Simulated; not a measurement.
Here is the system:

ZnO:
Space group Fm-3m (No. 225); a = b = c = 4.2128 Å, α = β = γ = 90.00°

| atom | site | symmetry | x | y | z |
|---|---|---|---|---|---|
| O | 4a | m-3m | 0.0000 | 0.0000 | 0.0000 |
| Zn | 4b | m-3m | 0.5000 | 0.5000 | 0.5000 |
(The calculation used a cell of 2 atoms; values per cell refer to that cell.)

This is the LDA-relaxed structure.

Problem. All from plane-wave PAW LDA, unless another level is named. Predict the zero-point energy.

Solution. 50.0 meV/atom.

Problem. Predict the vibrational entropy at 300 K.

Solution. 23.6 J/(K·mol of atoms).

Problem. Predict the Debye temperature from the elastic constants.

Solution. 511 K.

Problem. Next, the elastic constants (relaxed ions, GPa)?

Solution. C11 = 284, C12 = 169, C44 = 89.7.

This is a known high-pressure phase of the composition, computed here at zero pressure and temperature. The LDA relaxation kept the symmetry of its start; phonons on a q-mesh show no instability.

Potentials: the later of the program's two PAW sets.
